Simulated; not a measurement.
AlOs:
```
CELL_PARAMETERS angstrom
      2.99250     0.00000     0.00000
      0.00000     2.99250     0.00000
      0.00000     0.00000     2.99250
ATOMIC_POSITIONS crystal
  Al 0.50000 0.50000 0.50000
  Os 0.00000 0.00000 0.00000
```

Relaxed with PBEsol. Special points in fractions of this cell's reciprocal vectors: Γ (0.000, 0.000, 0.000); X (0.000, 0.500, 0.000); M (0.500, 0.500, 0.000); R (0.500, 0.500, 0.500).

Task: List the band energies nearest the Fermi level at these points for PBEsol (plane waves, PAW).

Result: In eV from the Fermi level; about four levels below and three above (degenerate sets whole), none deeper than 8.9 eV; … stands for higher levels left out; points with the same levels are listed once.

| k | below | above |
|---|---|---|
| Γ | -4.21 -4.21 | 0.44 0.44 0.44 |
| X | -5.90 -3.30 -1.83 -1.83 | 0.78 2.64 6.92 |
| M | -1.84 -1.84 -1.30 -1.30 | 2.22 4.48 … |
| R | -5.26 -5.26 -5.26 | 2.22 2.35 2.35 |

Space group Pm-3m (CsCl type). A made-up cell: these elements were put on the sites of a structure type; the Crystallography Open Database copy checked does not list it. Whether it is the stable phase at ambient conditions was not checked. Symmetry was held in the PBEsol relaxation; of distortions, only those at the zone centre were tested. The run is not spin-polarised. Spin–orbit coupling is left out wherever it is not named.

Potentials: the earlier of the program's two PAW sets. The files were generated under PBE; for other functionals the program regenerates the frozen cores, and for LDA and PBEsol the local potential too.
